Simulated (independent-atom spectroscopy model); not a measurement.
# Be₅Pt: X-ray fluorescence

Material: Be₅Pt, density 7.524 g/cm³ (from a DFT-relaxed cell). Simulated primary fluorescence of a thick homogeneous sample (Sherman equation, xraylib cascade cross sections); no secondary enhancement or detector response. Only a fixed set of main lines is modelled (Kα, Kβ; from Sc Lℓ, Lη, Lα, Lβ1-4,6,15, Lγ1-3; from Gd Mα and Mβ, which are rough), and Siegbahn partners within 80 eV are merged at their weighted mean. Lines under 1 keV or 0.3 % are left out.

Input settings:

```yaml
task: "xrf"
elements: ["Be", "Pt"]
counts: [5, 1]
density: 7.524   # g/cm^3
photon_energy: 40.0   # keV
incidence_angle: 60   # deg
take_off_angle: 40   # deg
```

Conditions: 40 keV photons, incidence 60°, take-off 40° from the surface.

| energy (keV) | assignment | relative intensity | depth (μm) |
| --- | --- | --- | --- |
| 2.050 | Pt Mα1,2 | 2.3 | 1.0 |
| 2.127 | Pt Mβ | 1.1 | 0.95 |
| 8.266 | Pt Lℓ | 4.0 | 5.5 |
| 9.362 | Pt Lα2 | 11.1 | 7.3 |
| 9.443 | Pt Lα1 | 100.0 | 7.5 |
| 9.975 | Pt Lη | 1.9 | 8.5 |
| 10.840 | Pt Lβ6 | 1.9 | 10 |
| 10.854 | Pt Lβ4 | 15.0 | 10 |
| 11.071 | Pt Lβ1 | 91.5 | 11 |
| 11.235 | Pt Lβ3 | 19.1 | 11 |
| 11.248 | Pt Lβ2,15 | 30.8 | 11 |
| 12.942 | Pt Lγ1 | 11.3 | 6.8 |
| 13.273 | Pt Lγ2 | 2.7 | 7.3 |
| 13.361 | Pt Lγ3 | 2.5 | 5.5 |

The depth is the 1/e sampling depth of each line in this geometry.

No peak is listed for Be: its lines are not excited, lie outside the range or fall under the cut.
